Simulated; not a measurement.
A generated cell, not matched to a known phase here, of YS2: Fm-3m (No. 225), cF12, fluorite type; a = b = c = 6.541 Å, α = β = γ = 90.00°; Y 4a (0.000, 0.000, 0.000); S 8c (0.250, 0.250, 0.250). Method: PBE (plane waves to 420 eV, PAW, scalar-relativistic). Element references, the lowest calculated here: S (Fddd), Y (P6₃/mmc).

**Question.** Estimate the formation energy of this Fm-3m form of YS2 from the elements that PBE returns for this input.

**Answer.** -1.44 eV/atom.

A lower structure of this composition may exist, and whether it forms at all is not checked here.

Static energies, no anion corrections, no zero-point energy. Values are rounded to 0.01 eV/atom. Not shown to be the ambient phase of their composition (a lower form may be missing, and a cell relaxed within its start's symmetry can be a saddle point): YS2 (Fm-3m). The compounds carry no spin polarisation. The relaxed primitive cell holds an odd number of electrons. A magnetic state may lie lower.
